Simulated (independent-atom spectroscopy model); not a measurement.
# X-ray reflectivity of IrO₂ / ZnSe / WSe₂ / ZrO₂ / InP

Calculated: specular X-ray reflectivity by Parratt recursion with Névot-Croce roughness and Henke factors; no beam divergence or background; θ is the grazing angle of incidence, not 2θ. Photon energy 6930.3 eV; layers from the top.

| layer | density (g/cm³) | thickness (nm) | roughness of its top (nm) |
| --- | --- | --- | --- |
| IrO₂ | 10.91 | 6.73 | 0.96 |
| ZnSe | 5.23 | 6.82 | 0.65 |
| WSe₂ | 8.44 | 10.1 | 0.52 |
| ZrO₂ | 5.23 | 2.53 | 0.69 |
| InP | 4.81 | substrate | 0.16 |

(θ (°), log₁₀ R): (0.090, -0.02), (0.130, -0.03), (0.170, -0.03), (0.210, -0.04), (0.250, -0.06), (0.290, -0.07), (0.330, -0.09), (0.370, -0.12), (0.410, -0.23), (0.450, -0.67), (0.490, -0.42), (0.530, -0.47), (0.570, -0.68), (0.610, -0.94), (0.650, -1.15), (0.690, -1.38), (0.730, -1.76), (0.770, -2.25), (0.810, -2.42), (0.850, -2.38), (0.890, -2.53), (0.930, -3.00), (0.970, -4.09), (1.010, -3.42), (1.050, -2.97), (1.090, -2.84), (1.130, -2.83), (1.170, -2.84), (1.210, -2.83), (1.250, -2.85), (1.290, -2.96), (1.330, -3.21), (1.370, -3.68), (1.410, -4.56), (1.450, -4.63), (1.490, -4.26), (1.530, -4.35), (1.570, -4.87), (1.610, -6.63), (1.650, -5.54), (1.690, -5.60), (1.730, -6.29), (1.770, -4.86), (1.810, -4.36), (1.850, -4.17), (1.890, -4.17), (1.930, -4.35), (1.970, -4.69), (2.010, -5.09), (2.050, -5.14)

The reflectivity stays below one half from 0.45° on. Away from its ends the grid shows 6 minima deeper than 0.02 in log₁₀ R, and log₁₀ R is -5.1 at 2.05°.
